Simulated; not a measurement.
Ni3Ge (Cu3Au type, Pm-3m), a = b = c = 3.578 Å, α = β = γ = 90.00°.

Relaxed with PBE.

Question: Which orbitals make up the states near the Fermi level in DFT-PBE with PAW potentials?

Answer: Within 0.5 eV of the Fermi level: Ni 3d 91 %. Projections are on Löwdin-orthogonalised atomic valence shells; empty p or d shells of many metals are not among them.

Question: Tabulate the density of states.

Answer: States/eV per cell of 4 atoms, in 0.25 eV bins, energy from the Fermi level.

| E (eV) | total | Ni 3d | Ge 4p | Ni 4s |
|---|---|---|---|---|
| -7.85 | 0.00 | 0.00 | 0.00 | 0.00 |
| -7.60 | 0.01 | 0.00 | 0.01 | 0.01 |
| -7.35 | 0.21 | 0.02 | 0.10 | 0.09 |
| -7.10 | 0.37 | 0.03 | 0.18 | 0.14 |
| -6.85 | 0.50 | 0.05 | 0.24 | 0.18 |
| -6.60 | 0.65 | 0.08 | 0.31 | 0.23 |
| -6.35 | 0.84 | 0.12 | 0.39 | 0.27 |
| -6.10 | 1.23 | 0.22 | 0.57 | 0.35 |
| -5.85 | 1.50 | 0.32 | 0.67 | 0.38 |
| -5.60 | 1.52 | 0.40 | 0.65 | 0.35 |
| -5.35 | 1.28 | 0.37 | 0.56 | 0.25 |
| -5.10 | 1.54 | 0.52 | 0.64 | 0.27 |
| -4.85 | 1.90 | 0.77 | 0.73 | 0.29 |
| -4.60 | 1.44 | 0.69 | 0.49 | 0.18 |
| -4.35 | 1.12 | 0.59 | 0.36 | 0.12 |
| -4.10 | 1.69 | 1.01 | 0.47 | 0.15 |
| -3.85 | 3.70 | 2.19 | 1.23 | 0.18 |
| -3.60 | 7.02 | 5.31 | 1.29 | 0.29 |
| -3.35 | 4.87 | 3.63 | 0.30 | 0.77 |
| -3.10 | 3.19 | 2.77 | 0.19 | 0.16 |
| -2.85 | 7.39 | 6.86 | 0.17 | 0.23 |
| -2.60 | 6.65 | 6.20 | 0.09 | 0.18 |
| -2.35 | 5.51 | 5.04 | 0.13 | 0.13 |
| -2.10 | 11.57 | 10.86 | 0.27 | 0.11 |
| -1.85 | 5.97 | 5.35 | 0.29 | 0.09 |
| -1.60 | 3.10 | 2.86 | 0.11 | 0.04 |
| -1.35 | 8.85 | 8.55 | 0.08 | 0.08 |
| -1.10 | 16.19 | 15.69 | 0.11 | 0.20 |
| -0.85 | 11.61 | 10.73 | 0.19 | 0.31 |
| -0.60 | 8.80 | 7.77 | 0.17 | 0.26 |
| -0.35 | 4.16 | 3.93 | 0.04 | 0.05 |
| -0.10 | 3.93 | 3.88 | 0.03 | 0.00 |
| 0.15 | 0.81 | 0.66 | 0.11 | 0.01 |
| 0.40 | 1.45 | 1.06 | 0.30 | 0.04 |
| 0.65 | 3.54 | 2.45 | 0.78 | 0.17 |
| 0.90 | 2.15 | 1.26 | 0.59 | 0.14 |
| 1.15 | 1.71 | 0.87 | 0.53 | 0.13 |
| 1.40 | 1.48 | 0.67 | 0.50 | 0.13 |
| 1.65 | 1.35 | 0.54 | 0.49 | 0.13 |
| 1.90 | 1.24 | 0.45 | 0.46 | 0.13 |
| 2.15 | 1.14 | 0.38 | 0.44 | 0.13 |
| 2.40 | 1.08 | 0.33 | 0.44 | 0.14 |
| 2.65 | 0.96 | 0.26 | 0.40 | 0.13 |
| 2.90 | 0.88 | 0.22 | 0.37 | 0.13 |
| 3.15 | 0.78 | 0.18 | 0.33 | 0.13 |
| 3.40 | 0.78 | 0.16 | 0.32 | 0.14 |
| 3.65 | 0.65 | 0.13 | 0.26 | 0.12 |
| 3.90 | 0.58 | 0.10 | 0.22 | 0.11 |
| 4.15 | 0.87 | 0.16 | 0.17 | 0.37 |
| 4.40 | 1.05 | 0.17 | 0.15 | 0.51 |
| 4.65 | 1.25 | 0.16 | 0.15 | 0.63 |

The workflow started from a Materials Project entry (that database holds measured and hypothetical structures alike); the Crystallography Open Database copy checked does not list it. Its standing as an ambient phase is unchecked. The cell was relaxed with PBE under the symmetry of its start; its stability against distortions is not shown here. No spin polarisation was allowed. Spin–orbit coupling is left out wherever it is not named.

Potentials: the earlier of the program's two PAW sets.
